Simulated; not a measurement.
SrZrO3:
```
CELL_PARAMETERS angstrom
      2.90280     1.67593     4.70903
     -2.90280     1.67593     4.70903
      0.00000    -3.35186     4.70903
ATOMIC_POSITIONS crystal
  Sr 0.26698 0.26698 0.26698
  Sr 0.76698 0.76698 0.76698
  Zr 0.01163 0.01163 0.01163
  Zr 0.51163 0.51163 0.51163
  O  0.75301 0.18927 0.32939
  O  0.32939 0.75301 0.18927
  O  0.18927 0.32939 0.75301
  O  0.82939 0.68927 0.25301
  O  0.25301 0.82939 0.68927
  O  0.68927 0.25301 0.82939
```

Relaxed with PBEsol. Special points in fractions of this cell's reciprocal vectors: Γ (0.000, 0.000, 0.000); T (0.500, 0.500, 0.500); H2 (0.749, 0.251, 0.500); H0 (0.500, -0.251, 0.251); L (0.500, 0.000, 0.000); S0 (0.376, -0.376, 0.000); S2 (0.624, 0.000, 0.376); F (0.500, 0.000, 0.500).

Task: List the band energies nearest the valence-band maximum at these points for the unnamed program at the PBEsol level (PAW).

Result: In eV from the valence-band maximum; about four levels below and three above (degenerate sets whole), none deeper than 8.9 eV; points with the same levels are listed once.

```
k                                 below                          above
--  -----------------------------------  -----------------------------
Γ         -0.27 -0.27 -0.22 -0.22 -0.06                 3.76 3.84 3.84
T   -0.64 -0.64 -0.64 -0.64 -0.53 -0.53  5.38 5.38 5.45 5.45 5.45 5.45
H2              -0.48 -0.48 -0.32 -0.32            4.92 4.92 5.63 5.63
L               -0.42 -0.42 -0.29 -0.29            5.18 5.18 5.44 5.44
S0              -0.69 -0.55 -0.48 -0.07                 4.54 5.21 5.60
F                -0.59 -0.27 -0.22 0.00                 4.07 5.21 5.66
```

Space group R3c. The start of the workflow was typed in or built on a structure type; neither database checked (COD, Materials Project) lists it. COD files the formula under space group No. 62, 63, 221, so this cell is another polymorph or a model. Its standing as an ambient phase is unchecked. The PBEsol relaxation kept the symmetry of its start; phonons on a q-mesh show no instability. The run is not spin-polarised. Scalar-relativistic: spin–orbit coupling is off unless named, which matters more the heavier the elements.

Potentials: the earlier of the program's two PAW sets. The files were generated under PBE; for other functionals the program regenerates the frozen cores, and for LDA and PBEsol the local potential too.
